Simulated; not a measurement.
LuIn3:
```cif
data_In3Lu
_chemical_formula_sum 'Lu1 In3'
_space_group_name_H-M_alt 'P 1'
_space_group_IT_number 1
_cell_length_a 4.61081
_cell_length_b 4.61081
_cell_length_c 4.61081
_cell_angle_alpha 90.000
_cell_angle_beta 90.000
_cell_angle_gamma 90.000
loop_
_space_group_symop_operation_xyz
  'x, y, z'
loop_
_atom_site_label
_atom_site_type_symbol
_atom_site_fract_x
_atom_site_fract_y
_atom_site_fract_z
_atom_site_occupancy
Lu1 Lu 0.00000 0.00000 0.00000 1
In1 In 0.00000 0.50000 0.50000 1
In2 In 0.50000 0.00000 0.50000 1
In3 In 0.50000 0.50000 0.00000 1
```

Relaxed with PBE.

Problem. Which orbitals make up the states near the Fermi level at the PBE level (PAW)?

Solution. Within 0.5 eV of the Fermi level: In 5p 43 %, Lu 5d 34 %, In 5s 18 %. Projections are on Löwdin-orthogonalised atomic valence shells; empty p or d shells of many metals are not among them.

Problem. Tabulate the density of states.

Solution. States/eV per cell of 4 atoms, in 0.25 eV bins, energy from the Fermi level.

```
E (eV)  total  Lu 4f  In 5p  Lu 5d
------  -----  -----  -----  -----
-7.85    0.87   0.00   0.33   0.04
-7.60    0.94   0.00   0.38   0.05
-7.35    0.84   0.00   0.34   0.07
-7.10    0.77   0.00   0.32   0.08
-6.85    0.87   0.00   0.37   0.10
-6.60    0.94   0.00   0.41   0.11
-6.35    0.91   0.01   0.40   0.10
-6.10    0.99   0.02   0.42   0.09
-5.85    1.32   0.16   0.50   0.10
-5.60    2.62   1.19   0.57   0.13
-5.35   55.53  53.94   0.61   0.17
-5.10    1.97   0.41   0.53   0.23
-4.85    1.59   0.09   0.46   0.27
-4.60    1.40   0.04   0.45   0.25
-4.35    1.13   0.02   0.38   0.20
-4.10    1.01   0.01   0.35   0.19
-3.85    0.96   0.01   0.37   0.18
-3.60    0.95   0.01   0.39   0.18
-3.35    1.05   0.01   0.49   0.18
-3.10    1.57   0.01   0.87   0.25
-2.85    1.42   0.01   0.77   0.25
-2.60    1.38   0.00   0.83   0.22
-2.35    1.57   0.00   1.03   0.24
-2.10    1.79   0.00   1.22   0.30
-1.85    2.09   0.00   1.41   0.43
-1.60    2.47   0.00   1.64   0.59
-1.35    2.59   0.00   1.55   0.81
-1.10    2.63   0.00   1.39   1.00
-0.85    1.86   0.00   0.94   0.73
-0.60    1.52   0.00   0.73   0.60
-0.35    1.74   0.00   0.76   0.63
-0.10    2.48   0.00   1.04   0.82
0.15     1.17   0.00   0.53   0.37
0.40     1.25   0.00   0.55   0.41
0.65     2.51   0.00   1.09   0.79
0.90     1.99   0.00   0.87   0.56
1.15     2.09   0.00   0.88   0.74
1.40     2.08   0.00   0.73   0.82
1.65     2.84   0.00   0.89   1.17
1.90     3.11   0.00   0.69   1.44
2.15     2.18   0.00   0.69   1.00
2.40     3.70   0.00   1.01   1.99
2.65     3.89   0.00   1.00   2.17
2.90     3.78   0.00   0.87   2.16
3.15     4.31   0.00   1.00   2.46
3.40     3.58   0.00   0.93   1.72
3.65     2.70   0.00   0.65   1.17
3.90     3.42   0.00   1.09   1.24
```

Space group Pm-3m (Cu3Au type). The workflow started from an entry of the Crystallography Open Database (COD). Whether it is the stable phase at ambient conditions was not checked. The cell was relaxed with PBE under the symmetry of its start; whether a distortion lowers the energy is not shown. Scalar-relativistic: spin–orbit coupling is off unless named, which matters more the heavier the elements.

Potentials: the later of the program's two PAW sets.
